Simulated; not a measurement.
**IrRh3: stable or not**

The cell was found from a structure generator's guess, not taken from experiment.

Level of theory: DFT PBE, scalar-relativistic, plane waves, PAW. The final run on the 4-atom cell used 420 eV, a Γ-centred 16×16×6 mesh, 0.10 eV smearing and no spin polarisation.

```
Ir Rh
1.0
     2.71483    0.00000    0.00000
     0.00000    2.71483    0.00000
     0.00000    0.00000    7.68218
Ir Rh
1 3
Direct
  0.50000 0.50000 0.00000
  0.00000 0.00000 0.75135
  0.00000 0.00000 0.24865
  0.50000 0.50000 0.50000
```

The zero of energy is the elements' standard structures at the same level; no fitted shifts are applied.

Problem. These tests were run: energy against the elements; random kick, then relaxation without symmetry; phonons at Γ. What do they show?

Solution.

```json
{"test": "energy against the elements", "result": "−0.01 eV/atom"}
{"test": "random kick, then relaxation without symmetry", "result": "returns"}
{"test": "phonons at Γ", "result": "lowest optical mode 115 cm⁻¹"}
```

It fails none of these tests outright. Whether a mixture of other phases lies lower isn't tested here. Phonons away from Γ weren't computed. Undecided within the accuracy: energy against the elements.

For metals, differences of a few meV/atom aren't resolved. Spin–orbit coupling, which can matter for Ir, is left out. The kick test ran on a coarse mesh. The run for the phonons used a 16×16×6 k mesh and Fermi–Dirac smearing of 0.15 eV.

Wall times, where recorded: PBE single point (2 runs, 4 atoms), 2.8 to 9.8 s each; PBE cell relaxation (2 runs, 4 atoms), 17 s to 1.8 min each; PBE phonon run, 15 min. They ran on one thread of Intel Xeon at 2.7 GHz. Launch command: `dft run input.yaml --threads 1 --pin off --max-ram 2560MiB --backend cpu --events-out ev --progress --plain --runs-dir out`. This isn't a like-for-like benchmark. The hosts were shared, so the times are rough. The program was a development build.
